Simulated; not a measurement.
Relaxed-ion elastic tensor of HfBrN in space group Pmmn (No. 59; Hf on 2b, Br on 2a, N on 2a) in GPa (Voigt order), plane-wave PAW r²SCAN+D4; density 7.05 g/cm³, 21.38 Å³ per atom.

```
 179  51.4   8.9   0.0   0.0   0.0
51.4   172  10.4   0.0   0.0   0.0
 8.9  10.4  23.9   0.0   0.0   0.0
 0.0   0.0   0.0   9.2   0.0   0.0
 0.0   0.0   0.0   0.0  10.8   0.0
 0.0   0.0   0.0   0.0   0.0  85.9
```

Question: Is the crystal mechanically stable?

Answer: Yes: the smallest eigenvalue of C is 9.2 GPa.

Question: Work out the Voigt, Reuss and Hill averages.

Answer: K_V = 57.4, K_R = 22.2, K_H = 39.8; G_V = 41.5, G_R = 17.0, G_H = 29.2 GPa.

Question: Give Young's modulus, Poisson's ratio, Pugh's ratio and the universal anisotropy index.

Answer: E = 9KG/(3K + G) = 70.4 GPa; ν = 0.21; K/G = 1.36 (brittle by the Pugh limit of 1.75); A_U = 5G_V/G_R + K_V/K_R − 6 = 8.80.

Question: Estimate the sound speeds and the Debye temperature.

Answer: v_l = √((K + 4G/3)/ρ) = 3340 m/s, v_t = √(G/ρ) = 2040 m/s, mean 2250 m/s; Θ = (h/k)(3n/4πV)^(1/3) v_m = 241 K.

Question: Solve the Christoffel equation for the three sound speeds along x, y, z.

Answer: Eigenvalues of C_ijkl n_j n_l equal ρv². In km/s, slowest first: x 1.24, 3.49, 5.04; y 1.14, 3.49, 4.93; z 1.14, 1.24, 1.84.

Question: How much does each axis shrink under pressure?

Answer: Linear compressibilities β_i = Σ_j S_ij (j = 1 to 3): x 2.9, y 2.6, z 40 per TPa.

The first step of the workflow began from a Materials Project structure, measured or hypothetical; the Crystallography Open Database files this formula in space group No. 59, but the cells were not matched. Whether it is the stable phase at ambient conditions was not checked. The r²SCAN+D4 relaxation kept the symmetry of its start; of distortions, only those at the zone centre were tested. The run is not spin-polarised. Scalar-relativistic: spin–orbit coupling is off unless named, which matters more the heavier the elements.

Potentials: the later of the program's two PAW sets.
